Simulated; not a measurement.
Q: Each is relaxed and computed with r²SCAN (plane waves, PAW). Which is the only one with a gap?
(A) NbP2, C2/m (Nb on 4i, P on 4i, P on 4i)
(B) CoH, rock salt
(C) GdPPd, P6_3/mmc (Gd on 2a, P on 2d, Pd on 2c)
(D) CsPH2O4, P2_1 (Pearson symbol mP16)

A: D, CsPH2O4, P2_1 (Pearson symbol mP16). CsPH2O4: gap 5.97 eV (indirect); NbP2: metal; CoH: metal; GdPPd: metal. The 4f shell is in the valence, and the state reached may lie above the lowest one. Spin orders computed, not proven ground states: CoH, rock salt ferromagnetic; GdPPd, P6_3/mmc (Gd on 2a, P on 2d, Pd on 2c) ferromagnetic. Standing as an ambient phase not checked: CsPH2O4, P2_1 (Pearson symbol mP16); NbP2, C2/m (Nb on 4i, P on 4i, P on 4i); CoH, rock salt; GdPPd, P6_3/mmc (Gd on 2a, P on 2d, Pd on 2c). Perhaps ordered models of mixed-site phases: GdPPd, P6_3/mmc (Gd on 2a, P on 2d, Pd on 2c). All cells were relaxed under the symmetry of their starts (and spin orders); stability against distortions was not tested throughout. Rows with no word on spin ran without spin polarisation. No Hubbard U is applied. Spin–orbit coupling is left out wherever it is not named.

Potentials: the later of the program's two PAW sets.
